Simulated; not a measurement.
Problem. Monolayer W$_{2}$CCl$_{2}$ (M2XT2 MXene (hcp sites)-type, P-3m1 in the vacuum cell, 5 atoms) is relaxed with DFT-r²SCAN+D4 with PAW potentials. What in-plane lattice and thickness result?

Solution. a = 3.090 Å; 6.10 Å between the outermost nuclei.

Electronic character: metallic. Work function: 4.34 eV. Gap with spin–orbit coupling: none. Bader charges: Cl -0.59, W +1.38, C -1.59 e.

The layer was typed in or built on a layer type; whether it exists free-standing was not checked. Symmetry was held in the r²SCAN+D4 relaxation; whether a distortion lowers the energy is not shown. No spin polarisation was allowed. Scalar-relativistic: spin–orbit coupling is off unless named, which matters more the heavier the elements.

Potentials: the later of the program's two PAW sets.
